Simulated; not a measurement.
## From formation energies to a reaction energy: PN

Level of theory: DFT PBE, scalar-relativistic, plane waves, PAW. All cells share a 420 eV cutoff and Γ-centred k meshes spaced at most about 0.3 Å⁻¹ (about 0.25 or finer for metals, 2π included). No spin polarisation.

Formation energies are uncorrected and refer to the elements' standard structures at the same level (N₂ as a molecule). The references include black phosphorus.

All energies are static (0 K, no zero-point motion). The reference form of P is held partly by dispersion forces, which this level lacks.

A trial structure of PN (reached from: 4-, 6-connected net, elements by coordination; relaxed: space group Pnma (No. 62), a = 6.251 Å, b = 3.050 Å, c = 3.738 Å) has a formation energy of 0.311 eV/atom. It holds P–P chains (shortest 2.27 Å). At its composition the lowest mixture among the elements and 1 reference phase computed alike (others may be missing) consists of these:

```
      phase             source  ΔE_f (eV/atom)
  P (solid)            element          -0.001
P3N5 (C2/c)  Materials Project          -0.258
```

The lowest database cell of P (-0.001) lies slightly below the reference, hence the non-zero entry.

Question: Write the balanced decomposition and find its energy per atom, per formula unit and per mole of formula units.

Answer: Balancing P and N gives 5 PN → 2 P + P3N5. The left side holds 10 atoms, and the products take 2/10 (P) and 8/10 (P3N5) of them. The mixture therefore lies at 2/10 × (-0.001) + 8/10 × (-0.258) = -0.207 eV/atom. The reaction energy is -0.207 − (0.311) = -0.518 eV/atom. Times 2 atoms that is -1.036 eV per PN, and times 96.485 it is -100 kJ per mole of PN. Decomposition is downhill, so the trial structure is unstable against this mixture.
